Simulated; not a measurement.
input.yaml

```yaml
crystal:
  lattice:
    - [4.311517, 0.0, 0.0]
    - [0.0, 4.311517, 0.0]
    - [0.0, 0.0, 4.311517]
  atoms:
    - { symbol: Zr, position: [0.5, 0.5, 0.0] }
    - { symbol: Zr, position: [0.5208743234, 0.0, 0.5] }
    - { symbol: Zr, position: [0.0, 0.5, 0.5] }
    - { symbol: Cu, position: [0.0, 0.0, 0.0] }
basis:
  ecutwfc: 420
kpoints:
  mp_grid: { grid: [8, 8, 8] }
hamiltonian:
  xc: pbe
scf:
  occupations: { method: gaussian, width: 0.1 }
output:
  forces: true
  stress: true
  eigenvalues: true
```

It can be run as
```bash
dft run input.yaml --threads 1 --pin off --backend cpu --events-out ev --progress --plain --runs-dir out  # memory cap (--max-ram) not shown
```

Method: DFT PBE, scalar-relativistic, plane waves, PAW.

Abridged output:

```
Pseudopotentials: kind: paw
Pseudopotential: Zr, paw, valence charge 12, recommended cutoff 420 eV (normal)
Pseudopotential: Cu, paw, valence charge 19, recommended cutoff 420 eV (normal)
Functional definition: PBE
Crystal: 4 atoms, lattice volume = 80.148 Å³
Basis set: ecut = 420 eV, 1551 PW (Γ), exchange–correlation on 60×60×60 points (8 copies of the dense FFT grid, shifted against one another)
Bands: 33, of which v1, the nominal top of the filled ones, is band 28 counted from 1 (27 counted from 0)
Symmetry: 4 space group operations
Space group: Pmm2 (ITA 25), of the structure as read, at distance tolerance 4.3e-5 Å
k-points: 125 of 512 (time reversal used)
Initial density: superposition of atomic densities (neutral atoms: chi_scale 0, normalization atom), corrected by the library's trained network
Initial wavefunctions: pseudopotential atomic-orbital guess
Functional: x = pbe(κ = 0.804, μ = 0.21951497), c = pbe(β = 0.06672455)
SCF iter   1: F=—  HF=-19176.557754 eV  |F-HF|=—  |Δ(HF+E_count)|=         —  Δρ=5.96e-3  dr2=3.74e-2  ethr=1.77e-3  ⟨swp⟩=4.1  Hψ=13063  notcnv=0
SCF iter   2: F=—  HF=-19176.555322 eV  |F-HF|=—  |Δ(HF+E_count)|=   2.43e-3  Δρ=1.97e-3  dr2=6.80e-3  ethr=6.79e-5  ⟨swp⟩=1.9  Hψ=5765  notcnv=0
SCF iter   3: F=—  HF=-19176.554139 eV  |F-HF|=—  |Δ(HF+E_count)|=   1.18e-3  Δρ=1.76e-3  dr2=3.45e-3  ethr=1.24e-5  ⟨swp⟩=2.0  Hψ=5279  notcnv=0
SCF iter   4: F=—  HF=-19176.553668 eV  |F-HF|=—  |Δ(HF+E_count)|=   4.70e-4  Δρ=3.53e-4  dr2=6.80e-5  ethr=6.28e-6  ⟨swp⟩=2.0  Hψ=5399  notcnv=0
SCF iter   5: F=—  HF=-19176.553680 eV  |F-HF|=—  |Δ(HF+E_count)|=   1.11e-5  Δρ=1.06e-4  dr2=1.25e-5  ethr=1.24e-7  ⟨swp⟩=2.0  Hψ=6840  notcnv=0
SCF iter   6: F=—  HF=-19176.553679 eV  |F-HF|=—  |Δ(HF+E_count)|=   3.75e-7  Δρ=2.04e-5  dr2=3.14e-7  ethr=2.28e-8  ⟨swp⟩=2.0  Hψ=5453  notcnv=0
SCF iter   7: F=-19176.553679 eV  HF=-19176.553679 eV  |F-HF|=3.73e-8  |Δ(HF+E_count)|=   9.07e-8  Δρ=7.85e-6  dr2=7.42e-8  ethr=1.82e-10  ⟨swp⟩=5.7  Hψ=15316  notcnv=0
SCF 1 converged in 7 iterations: F = -19176.553679 eV  dr2 = 7.42e-8
SCF converged after 7 iterations
Free energy (F): -19176.553679 eV
Harris-Foulkes:  -19176.553679 eV  (|F-HF|=3.73e-8)
Internal energy: -19176.521250 eV  (E = F + TS)
E sigma→0 (E₀):  -19176.537464 eV
Entropy (-TS):   -0.032430 eV (-8.107 meV/atom)
Fermi energy:    14.407572 eV
--- Per-component energies (eV) ---
  E_band       = -665.517652
  E_kinetic    = 1300.218573
  E_local      = -6945.254811  (includes V_loc(G=0)·N_el)
  E_nonlocal   = 628.351951
  E_hartree    = 2863.899981
  E_xc         = -574.900817
  E_vxc        = -688.906290  (∫ρ·V_xc dr)
  E_paw        = -10522.235294  (= ΣΔE_a)
  E_vpaw       = -687.716527  (= ΣTr[D̂ρ^β])
  E_aug_tail   = 0.000360  (compensation charges beyond the density's cutoff)
  E_ewald      = -5926.601193
  E_smearing   = -0.032430  (= −TS)
--- Forces (eV/Å), atoms counted from 1 ---
  atom   1  Zr    -0.08904644     0.00000000     0.00000000
  atom   2  Zr    -0.38431789     0.00000000     0.00000000
  atom   3  Zr     0.38670595     0.00000000     0.00000000
  atom   4  Cu     0.08668573     0.00000000     0.00000000
--- Stress (GPa, compression-positive) ---
        0.106702       0.000000       0.000000
        0.000000       0.145822       0.000000
        0.000000       0.000000       0.128519
  P = ⅓ Tr σ = 0.1270 GPa (1.270 kbar)
--- Band table (eV; the first three rows and the last of 125) ---
  k-point 0: bands = ["-98.0106", "-55.3660", "-55.3642", "-55.3627", "-34.0950", "-33.8450", "-33.8375", "-12.5492", "-12.5441", "-12.5428", "-11.9211", "-11.9200", "-11.9123", "-11.5585", "-11.5557", "-11.5517", "8.3297", "10.6800", "11.0439", "11.0474", "11.3714", "11.3756", "11.3779", "13.4488", "13.4539", "13.4541", "13.9363", "13.9499", "17.1804", "17.2024", "17.2098", "17.6151", "17.6293"]
  k-point 1: bands = ["-98.0106", "-55.3660", "-55.3642", "-55.3627", "-34.0866", "-33.8535", "-33.8374", "-12.5286", "-12.5247", "-12.5100", "-11.9293", "-11.9293", "-11.9150", "-11.6021", "-11.5714", "-11.5671", "8.5021", "10.8224", "11.0951", "11.1238", "11.4093", "11.4327", "11.4335", "13.4354", "13.5023", "13.5163", "13.7703", "14.0463", "16.5066", "16.5140", "16.8883", "17.4770", "18.2308"]
  k-point 2: bands = ["-98.0106", "-55.3660", "-55.3642", "-55.3627", "-34.0630", "-33.8774", "-33.8371", "-12.4731", "-12.4684", "-12.4187", "-11.9566", "-11.9557", "-11.9237", "-11.7229", "-11.6089", "-11.6034", "8.9941", "11.1057", "11.3054", "11.3173", "11.5019", "11.5802", "11.5835", "13.2519", "13.4124", "13.6269", "13.6321", "14.3534", "15.8479", "15.8561", "16.3618", "17.1609", "17.9909"]
  k-point 124: bands = ["-98.0106", "-55.3660", "-55.3643", "-55.3627", "-33.9282", "-33.9233", "-33.9205", "-12.8967", "-12.4700", "-12.4637", "-12.4610", "-11.5892", "-11.5878", "-11.5850", "-11.5821", "-11.5724", "10.1555", "11.1446", "11.1468", "11.1476", "11.9315", "11.9372", "13.0270", "13.0328", "13.0430", "15.1683", "15.1912", "15.1957", "15.3583", "15.4066", "15.4205", "16.3938", "17.2894"]
```

The calculation finished and met its thresholds.

Run time: the PBE single point behind this (4 atoms in its input) took 12 s of wall time on one thread (processor not recorded). The program was a development build.
